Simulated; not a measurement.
**Trial structures of SrZnCl4**

SrZnCl4 was placed in 8 structures, taken from a database of computed structures, borrowed from other compounds or built from prototypes, and relaxed with PBEsol and then r2SCAN+rVV10, symmetry kept. Energies are static, from a final single point; gaps are the least over its mesh and special points. Computed values for non-magnetic cells; some structures come from databases, others from prototypes and may be hypothetical.

```csv
start,ends in,volume (Å³/atom),"energy, r2SCAN+rVV10 (meV/atom)","gap, r2SCAN+rVV10 (eV)",shaken (PBEsol)
NdInCu4 type (No. 216),F-43m,24.83,1478,metal,falls 1209 meV
InPS4 type (No. 82),I-4,26.01,110,4.27,returns (6 atoms)
CuTeO4 type (No. 65),P2/m,25.43,133,3.96,returns (6 atoms)
CaPbI4 type (No. 10),P2/m,26.04,150,4.10,"distorts, same energy"
NaHoF4 type (No. 123),P4/mmm,23.84,326,1.80,falls 253 meV
AlSbO4 type (No. 65),Cmmm,26.10,139,3.77,falls 3 meV
database cell I4_1/a (12 atoms),I4_1/a,24.88,0,5.21,returns (12 atoms)
WOF4 type (No. 79),I4,26.77,362,2.57,falls 305 meV
```
Energies count from the lowest cell; the last column tells what a randomly displaced small cell does when relaxed without symmetry, which tests only the distortions that fit it.

Of the symmetric cells the lowest is the one started from database cell I4_1/a (12 atoms), which ends in I4_1/a (No. 88), 110 meV an atom below the next (InPS4 type (No. 82)). Other structures, not tried here, could lie lower.

The cells shaken are PBEsol's, whose volumes can differ from those tabled by ten per cent. The falls are PBEsol's, in meV an atom on the shaken cell's own mesh; a cell that falls isn't a minimum, and its place in the table may change once it distorts.

The cells in order of energy (the first three):
- database cell I4_1/a (12 atoms): I4_1/a, 24.88 Å³ an atom. Sr has 8 Cl at 2.96–3.04 Å; Zn has 4 Cl at 2.28 Å; Cl has 1 Zn at 2.28 Å and 2 Sr at 2.96–3.04 Å.
- InPS4 type (No. 82): I-4, 26.01 Å³ an atom. Sr is surrounded by 8 Cl at 2.91–3.21 Å; Zn is surrounded by 4 Cl at 2.29 Å; Cl is surrounded by 1 Zn at 2.29 Å and 2 Sr at 2.91–3.21 Å.
- CuTeO4 type (No. 65): P2/m, 25.43 Å³ an atom. Sr is surrounded by 6 Cl at 2.83–2.89 Å; Zn is surrounded by 6 Cl at 2.39–2.56 Å; Cl is surrounded by 2 Zn at 2.56 Å and 1 Sr at 2.89 Å; Cl is surrounded by 1 Zn at 2.39 Å and 2 Sr at 2.83 Å.

The lowest symmetric cell:
```
CELL_PARAMETERS angstrom
-3.23365 3.23365 7.13796
3.23365 -3.23365 7.13796
3.23365 3.23365 -7.13796
ATOMIC_POSITIONS crystal
Sr 0.00000 0.00000 0.00000
Sr 0.75000 0.25000 0.50000
Zn 0.25000 0.75000 0.50000
Zn 0.50000 0.50000 0.00000
Cl 0.42502 0.32487 0.58513
Cl 0.58989 0.67502 0.60015
Cl 0.32498 0.92513 0.91487
Cl 0.67513 0.26025 0.10015
Cl 0.07487 0.98975 0.39985
Cl 0.01025 0.41011 0.08513
Cl 0.16011 0.57498 0.89985
Cl 0.73975 0.83989 0.41487
```

Wall time of the runs with 6 to 12 atoms in the input: r2SCAN+rVV10 single point (8 runs), 8 to 92 s each on 2 threads, plus one NVIDIA H100 GPU for one of the runs; PBEsol relaxation (16 runs), 4.9 s to 3.8 min each on 2 threads, plus one NVIDIA H100 GPU for 2 of the runs; r2SCAN+rVV10 relaxation (8 runs), 28 s to 3.3 min each on 2 threads, plus one NVIDIA H100 GPU for one of the runs. They ran on 2 threads of various AMD EPYC and Arm Neoverse processors, plus one NVIDIA H100 GPU for 4 of the runs. Launch command of the longest: `dft run input.yaml --threads 2 --pin off --max-ram 2211MiB --backend cpu --events-out ev --progress --plain --runs-dir out`. The times give a sense of scale, and aren't a controlled comparison. The hosts were shared, so the times are rough. The program was a development build.
